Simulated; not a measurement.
Formation energy of antiNiAs-structured PaSb

Method: PBE, scalar-relativistic; collinear spin; PAW, 420 eV, 10×10×6 k-mesh, Gaussian smearing of 0.05 eV; PAW files: the program's generated set soft_2.

This is a trial structure: such lanthanide and actinide compounds mostly take the rock-salt structure.

The structure is hexagonal, space group P6_3/mmc (No. 194). Conventional cell: a = 4.137 Å, b = 4.137 Å, c = 7.814 Å, α = 90.00°, β = 90.00°, γ = 120.00°. Around Pa (site symmetry -6m2) lie 6 Sb at 3.09 Å. Sb (site symmetry -3m) has 6 Pa at 3.09 Å as nearest neighbours. (Neighbours are counted to 15 % beyond the shortest distance.)

The elements were computed in their standard states with the same datasets, cutoff and functional (metals past bismuth relaxed, though not below 94.5 % of their measured volumes, the rest of the way estimated from pressure and bulk modulus). Absolute energies hang on the potentials; compare differences alone.

Energy of the relaxed cell (4 atoms, smearing extrapolated to zero): -40266.104 eV. Elements, in eV/atom: Pa -13647.811, Sb -6484.489.

**Question.** What is the formation energy?

**Answer.** [-40266.104 − (2 × -13647.811 + 2 × -6484.489)] / 4 = -0.38 eV/atom, or -36 kJ per mole of atoms.

The value is for 0 K, without zero-point energy. A negative value shows stability against the elements alone, not against other compounds or structures.

Scalar-relativistic only: spin–orbit splittings of the heavy atoms' levels are missing. The run wasn't fully tested for a lower electronic state. The starting moments died out; a magnetic state reached from other starts isn't excluded.

The run behind this (4 atoms in its input, 3 SCF iterations) took 5.1 min of wall time on 2 threads of Arm Neoverse N1, with a peak memory of 2.3 GiB. The command was `dft run input.yaml --threads 2 --pin off --max-ram 3072MiB --backend cpu --events-out ev --progress --plain --runs-dir out`. The host was shared, and the program was a development build.
